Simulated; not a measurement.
# HfSiO4, first-principles data

HfSiO$_{4}$:
```xyz
12
Lattice="-3.3233 3.3233 3.0074 3.3233 -3.3233 3.0074 3.3233 3.3233 -3.0074" Properties=species:S:1:pos:R:3 pbc="T T T"
Hf     0.0000     0.0000     0.0000
Hf     0.0000     3.3233     1.5037
Si     3.3233     0.0000     1.5037
Si     0.0000     0.0000     3.0074
O      3.3233     2.0991    -1.0892
O      4.5474     0.0000     0.4145
O      0.0000     1.2242     1.9182
O      2.0991     0.0000     0.4145
O      3.3233     1.2242     2.5929
O      1.2242     0.0000     4.0966
O      3.3233    -1.2242     2.5929
O      2.0991     3.3233     1.0892
```

Space group I4_1/amd (No. 141); conventional cell a = 6.647 Å, b = 6.647 Å, c = 6.015 Å, α = 90.00°, β = 90.00°, γ = 90.00°.

Method: DFT-PBE with PAW potentials. The cell and atoms are relaxed at this level. Other levels are named where they apply.

Cell and energy:

```json
{
 "volume_per_atom": "11.07 Å³",
 "density": "6.76 g/cm³",
 "Formation energy from the elements (no fitted shifts)": "-3.12 eV/atom"
}
```

Electronic structure:

```json
{
  "band_gap": "5.31 eV (indirect)",
  "valence_band_maximum": "on the Γ–Z line, 14 % of the way from Γ",
  "conduction_band_minimum": "off the standard path, at k = (0.229, 0.229, 0.208) in fractions of the reciprocal vectors",
  "smallest_direct_gap_on_the_standard_path": "5.64 eV",
  "electron_effective_mass": "1.3, 6.8, 21 mₑ (principal values)",
  "Electron effective mass with spin–orbit coupling": "1.5, 7.7, 28 mₑ (principal values)",
  "hole_effective_mass": "1.7, 1.7, 9.5 mₑ (principal values)",
  "Hole effective mass with spin–orbit coupling": "1.7, 1.7, 9.5 mₑ (principal values)",
  "Gap with spin–orbit coupling": "5.30 eV"
}
```

Mechanics:

```json
{
 "Bulk modulus (Birch–Murnaghan fit)": "207 GPa",
 "Pressure derivative B′": "5.2"
}
```

Symmetry was held in the PBE relaxation. No spin polarisation was allowed. The references are the lowest solids computed at this level, not always the standard phases (solids in place of the gases). Spin–orbit coupling is left out wherever it is not named.

Potentials: the earlier of the program's two PAW sets.
